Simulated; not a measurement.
Task: Each is relaxed and computed with an electronic-structure code at the PBEsol level (PAW). Which is the only one with a gap?
A. Y3Ge5, Fdd2 (Pearson symbol oF64)
B. YF3, Pnma (Y on 4c, F on 8d, F on 4c)
C. YSi2, MoSi2 or CaC2 type
D. Y5Si3, P6_3/mcm (Y on 6g, Y on 4d, Si on 6g)

Result: B, YF3, Pnma (Y on 4c, F on 8d, F on 4c). YF3: gap 7.89 eV; Y3Ge5: metal; YSi2: metal; Y5Si3: metal. Constructed cells (a structure type filled with these elements, in neither database checked): YSi2, MoSi2 or CaC2 type. Standing as an ambient phase not checked: YF3, Pnma (Y on 4c, F on 8d, F on 4c); Y3Ge5, Fdd2 (Pearson symbol oF64); Y5Si3, P6_3/mcm (Y on 6g, Y on 4d, Si on 6g). All cells were relaxed under the symmetry of their starts (and spin orders); stability against distortions was not tested throughout. Rows with no word on spin ran without spin polarisation. Scalar-relativistic: spin–orbit coupling is off unless named, which matters more the heavier the elements.

Potentials: the later of the program's two PAW sets.
